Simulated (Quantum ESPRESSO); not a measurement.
Field gradients of LaOF from a PBE PAW density (pw.x of a modified build of Quantum ESPRESSO, JTH datasets) with the all-electron reconstruction of Petrilli and co-workers. The input of pw.x:

```
&CONTROL
  calculation = 'scf'
  prefix = 'x'
  pseudo_dir = './pseudo'
  outdir = './out'
  tprnfor = .true.
/
&SYSTEM
  ibrav = 0
  nat = 6
  ntyp = 3
  ecutwfc = 60
  ecutrho = 240
  occupations = 'fixed'
  nbnd = 28
/
&ELECTRONS
  conv_thr = 1e-11
/
ATOMIC_SPECIES
La 138.905 La.GGA_PBE-JTH.UPF
O 15.999 O.GGA_PBE-JTH.UPF
F 18.998 F.GGA_PBE-JTH.UPF
CELL_PARAMETERS angstrom
    2.021130032757     1.166899968480     6.725897000000
   -2.021130032757     1.166899968480     6.725897000000
   -0.000000000000    -2.333799936959     6.725897000000
ATOMIC_POSITIONS crystal
La     0.741900000000     0.741900000000     0.741900000000
La     0.258100000000     0.258100000000     0.258100000000
O      0.622707000000     0.622707000000     0.622707000000
O      0.377293000000     0.377293000000     0.377293000000
F      0.868677612620     0.868677612620     0.868677612620
F      0.131322387380     0.131322387380     0.131322387380
K_POINTS automatic
7 7 7 0 0 0
```
The cell was made here from a computed Materials Project entry: F5 and its equivalents moved by 0.04 Å along (0.00, 0.00, -1.00), space group kept. The parent is LaOF in R-3m; whether this form has been observed was not checked. Stability against distortions was not tested. The run has no spin polarisation.

Vzz is the sum of three terms, each taken along its main axis: the smooth valence density, the ions (nucleus and frozen core) with the augmentation charges of all other spheres, and the all-electron minus smooth density in the atom's own sphere. The split hangs on the datasets.  Cores are frozen. Against all-electron runs on small test molecules, this scheme's |Vzz| missed by −2 to +6 % on O, −6 to +4 % (−29 % in KF) on F. La had no test against all-electron runs. Spin–orbit coupling is left out, a limit on La.

```json
[
 {"site": "La (atoms 1, 2)", "smooth valence density": "-0.010", "ions and other spheres": "0.010", "own sphere": "…", "Vzz (a.u.)": "…"},
 {"site": "O (atoms 3, 4)", "smooth valence density": "0.029", "ions and other spheres": "-0.042", "own sphere": "…", "Vzz (a.u.)": "…"},
 {"site": "F (atoms 5, 6)", "smooth valence density": "-0.056", "ions and other spheres": "0.073", "own sphere": "…", "Vzz (a.u.)": "…"}
]
```

Complete the blanks.


- La (atoms 1, 2), own sphere: -0.106
- La (atoms 1, 2), Vzz (a.u.): -0.106
- O (atoms 3, 4), own sphere: -0.039
- O (atoms 3, 4), Vzz (a.u.): -0.052
- F (atoms 5, 6), own sphere: 0.074
- F (atoms 5, 6), Vzz (a.u.): 0.091
